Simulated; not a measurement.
Given:

MgO:
```xyz
2
Lattice="0.0000 2.0796 2.0796 2.0796 0.0000 2.0796 2.0796 2.0796 0.0000" Properties=species:S:1:pos:R:3 pbc="T T T"
Mg     2.0796     2.0796     2.0796
O      0.0000     0.0000     0.0000
```

This is the LDA-relaxed structure.

Task: All from plane-wave PAW LDA, unless another level is named. Give the Born charges (a third of the trace).

Result: Mg +1.97, O -1.97 e.

Task: Next, the electronic dielectric constant ε∞ (DFPT)?

Result: 3.18.

Task: What about the static dielectric constant ε0 (ions relaxed, cell fixed)?

Result: 9.76.

Space group Fm-3m (rock salt). The cell was relaxed with LDA under the symmetry of its start; phonons on a q-mesh show no instability. The volume moved by -42 % from the start of the relaxation.

Potentials: the later of the program's two PAW sets.
